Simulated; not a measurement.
**Computed properties of CaO**

CaO:
```
CELL_PARAMETERS angstrom
      0.00000     2.62175     2.62175
      2.62175     0.00000     2.62175
      2.62175     2.62175     0.00000
ATOMIC_POSITIONS crystal
  Ca 0.00000 0.00000 0.00000
  O  0.25000 0.25000 0.25000
```

Space group F-43m (No. 216), zinc blende; conventional cell a = b = c = 5.243 Å, α = β = γ = 90.00°.

Method: plane-wave PAW PBE. Structure relaxed to zero pressure with the same functional. Other levels are named where they apply.

**Cell and energy**

Volume per atom: 18.02 Å³
Density: 2.58 g/cm³
Formation energy from the elements (no fitted shifts): -2.75 eV/atom

**Electronic structure**

- Band gap: 3.27 eV (indirect)
- Valence-band maximum: at W
- Conduction-band minimum: at Γ
- Smallest direct gap on the standard path: 3.86 eV
- Electron effective mass: 0.43 mₑ (isotropic)

**Mechanics**

- Bulk modulus (Birch–Murnaghan fit): 75.8 GPa
- Pressure derivative B′: 4.1

The start of the workflow was typed in or built on a structure type; neither database checked (COD, Materials Project) lists it. It is not the phase usual at ambient conditions (space group No. 225). The PBE relaxation kept the symmetry of its start; its stability against distortions is not shown here. The references are the lowest solids computed at this level, not always the standard phases (solids in place of the gases).

Potentials: the later of the program's two PAW sets.
